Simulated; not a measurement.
Trial structure types under relaxation

The calculation used DFT PBE, scalar-relativistic, plane waves, PAW. All cells share a 420 eV cutoff and Γ-centred k meshes spaced at most 0.3 Å⁻¹ (0.19 for metals, 2π included).

Each formula is placed on the named type at a guessed volume, then cell and atoms relax at zero pressure without lowering the symmetry. Keeping the type says nothing about stability against other structures or lower symmetry. Neighbours of unlike kind are counted within 25 % of the shortest distance of their pair. The atoms listed around a site end at a clear gap in distance instead, so their number can differ.

No dispersion correction is applied, so the spacing between layers, chains or molecules is poorly fixed, and with it the volume and density. Spin–orbit coupling is left out.

Run without spin polarisation, though moments may exist and would change the cell: HfScS3.

(1) Does Ta2C keep the anti-cadmium chloride type (R-3m, No. 166), with C for Cd, Ta for Cl?

(2) Does KCl3 keep the anti-Na3As type (P6_3/mmc, No. 194), with K for As, Cl for Na?

(3) Does HfScS3 keep the tetragonal perovskite type (P4mm, No. 99), with Sc for Ba, Hf for Ti, S for O?

(4) Does Re2Au keep the 2H molybdenite type (P6_3/mmc, No. 194), with Au for Mo, Re for S?

Answers

(1) Yes: a = 3.122 Å, c = 14.996 Å. Around Ta lie 3 C at 2.18 Å; C is coordinated by 6 Ta at 2.18 Å.

(2) No. It keeps the space group, but the neighbours change from K 11 Cl; Cl 3.7 K to K 9 Cl; Cl 3 K, with a = 5.777 Å, c = 13.538 Å. K is coordinated by 9 Cl at 3.34–3.48 Å; around Cl on Wyckoff site b (2 atoms of the primitive cell) lie 3 K at 3.34 Å and 6 Cl at 3.48 Å; Cl on Wyckoff site f (4 atoms of the primitive cell) has 1 Cl at 2.00 Å.

(3) No. It keeps the space group, but the neighbours change from Hf 8 Sc; Hf 6 S; Sc 8 Hf; Sc 12 S; S 2 Hf; S 4 Sc to Hf 4 Sc; Hf 6 S; Sc 4 Hf; Sc 4 S; S 2 Hf; S 1.3 Sc, with a = 4.985 Å, c = 5.074 Å. Around Hf lie 1 S at 2.35 Å, 4 S at 2.51 Å and 1 S at 2.72 Å; Sc has 4 S at 2.58 Å; S on Wyckoff site b (1 atom of the primitive cell) has 1 Hf at 2.35 Å and 1 Hf at 2.72 Å.

(4) Only loosely: the neighbours of unlike kind stay the same, but the proportions of the cell change a good deal: a = 2.818 Å, c = 13.818 Å. Re is coordinated by 3 Re at 2.62 Å, 6 Re at 2.82 Å and 3 Au at 2.92 Å; Au has 6 Au at 2.82 Å and 6 Re at 2.92 Å.

Cost: 4 runs of about 7.8 core-minutes in all, on Intel Xeon 6975P-C (Granite Rapids), Intel Xeon Platinum 8488C (Sapphire Rapids), Arm Neoverse V2 and other processors (shared hosts).